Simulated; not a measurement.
A starting guess for PtW:

```
CELL_PARAMETERS angstrom
      2.76831     0.00000     0.00000
      0.00000     2.76831     0.00000
      0.00000     0.00000     3.83668
ATOMIC_POSITIONS crystal
  Pt 0.00000 0.00000 0.00000
  W  0.50000 0.50000 0.50000
```

**Question.** What pressure does PBE (plane waves, PAW) find here?

**Answer.** 21.2 GPa.

**Question.** Cell and atoms are relaxed under the start's symmetry. What changes?

**Answer.** The volume grows by 6.0 % and the energy changes by -115 meV/atom; space group P4/mmm. Structure at the end of this first relaxation, on a coarse k-mesh:
```
CELL_PARAMETERS angstrom
      2.74488     0.00000     0.00000
      0.00000     2.74488     0.00000
      0.00000     0.00000     4.13839
ATOMIC_POSITIONS crystal
  Pt 0.00000 0.00000 0.00000
  W  0.50000 0.50000 0.50000
```

The start of the workflow was typed in or built on a structure type; neither database checked (COD, Materials Project) lists it. Whether it is the stable phase at ambient conditions was not checked. The PBE relaxation kept the symmetry of its start; whether a distortion lowers the energy is not shown. No spin polarisation was allowed. Scalar-relativistic: spin–orbit coupling is off unless named, which matters more the heavier the elements.

Potentials: the later of the program's two PAW sets.
